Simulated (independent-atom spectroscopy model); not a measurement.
Peak areas are calculated for a homogeneous solid (computed cross sections, dipole angular factors, TPP-2M paths, tabulated binding energies of the elements, no chemical shifts). The TPP-2M gap parameter is set to 0, which shortens the paths if the solid is an insulator. Listed are full shells bound by more than 14 eV, with kinetic energy above 150 eV and area above 1 % of the strongest (a doublet is listed only if both partners pass the cuts on binding and kinetic energy, and then whole if its stronger partner passes 1 %); Auger lines and the 2s levels of N, O and F are left out, and shallow levels are bands in real solids. Conditions: photon energy 1486.7 eV, 45° between source and analyser; density 7.262 g/cm³.

Problem. Every element of the compound shows at least one peak. Which elements are present, and in what ratio?

| binding energy (eV) | relative intensity |
| --- | --- |
| 26.7 | 7.9 |
| 33.6 | 3.7 |
| 54.6 | 26.7 |
| 55.5 | 18.3 |
| 57.3 | 3.8 |
| 160.7 | 51.7 |
| 166.5 | 26.8 |
| 196.3 | 100.0 |
| 206.1 | 69.4 |
| 229.6 | 22.4 |
| 359.2 | 49.1 |
| 412.4 | 20.1 |
| 506.8 | 15.3 |

In this model the signal per atom, relative to the largest, is 1.00 for the peak at 196.3, 0.345 for the peak at 160.7.

Solution. Lu₂Se₃. Assignments: 26.7 Lu 5p3/2, 33.6 Lu 5p1/2, 54.6 Se 3d5/2, 55.5 Se 3d3/2, 57.3 Lu 5s, 160.7 Se 3p3/2, 166.5 Se 3p1/2, 196.3 Lu 4d5/2, 206.1 Lu 4d3/2, 229.6 Se 3s, 359.2 Lu 4p3/2, 412.4 Lu 4p1/2, 506.8 Lu 4s. Intensity over signal per atom gives Lu 100.0/1.00 ≈ 100, Se 51.7/0.345 ≈ 150, in the ratio 2 : 3.
